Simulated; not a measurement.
# How far is this Zr3H from the hull?

All numbers below come from an electronic-structure code, DFT PBE, scalar-relativistic, plane waves, PAW. All cells share a 420 eV cutoff and Γ-centred k meshes spaced about 0.3 Å⁻¹ or finer (0.25 for metals, 2π included). No spin polarisation.

The zero of energy is the elements' standard structures at the same level (H₂ as a molecule); no fitted shifts are applied.

Temperature and zero-point effects are left out. With hydrogen, zero-point motion can shift formation energies by some tens of meV/atom.

The competitors are the elements and 2 reference phases of this chemical system (from databases or known types: ZrH, ZrH2), relaxed at the same level; other known phases may be missing.

The candidate was reached from: a relaxed cell, shaken at random and relaxed again.

```cif
data_structure
_symmetry_space_group_name_H-M 'Cmc2_1'
_symmetry_Int_Tables_number 36
_cell_length_a 3.3459
_cell_length_b 5.4861
_cell_length_c 15.9358
_cell_angle_alpha 90.000
_cell_angle_beta 90.000
_cell_angle_gamma 90.000
_cell_volume 292.51
loop_
_atom_site_label
_atom_site_type_symbol
_atom_site_symmetry_multiplicity
_atom_site_Wyckoff_symbol
_atom_site_fract_x
_atom_site_fract_y
_atom_site_fract_z
_atom_site_occupancy
Zr1 Zr 4 a 0.50000 0.76593 0.00392 1
Zr2 Zr 4 a 0.50000 0.22898 0.82731 1
Zr3 Zr 4 a 0.50000 0.86752 0.66365 1
H1 H 4 a 0.50000 0.88135 0.88015 1
```

Question: Where does it stand against these competitors?

Answer: Not stable. Its formation energy is -0.144 eV/atom. The lowest competing mixture at this composition is this:

```csv
phase,space group,source,share of atoms,ΔE_f (eV/atom)
Zr,-,element,0.5000,-0.0009
ZrH,P4_2/mmc (No. 131),COD,0.5000,-0.433
```

The lowest database cell of Zr (-0.0009) lies slightly below the reference, hence the non-zero entry.

The mixture lies at -0.217 eV/atom, and the candidate lies 73 meV/atom above it. The candidate matches no cell in the subsets of the Crystallography Open Database and the Materials Project at hand. It is metastable at best. Phonons aren't part of this comparison.
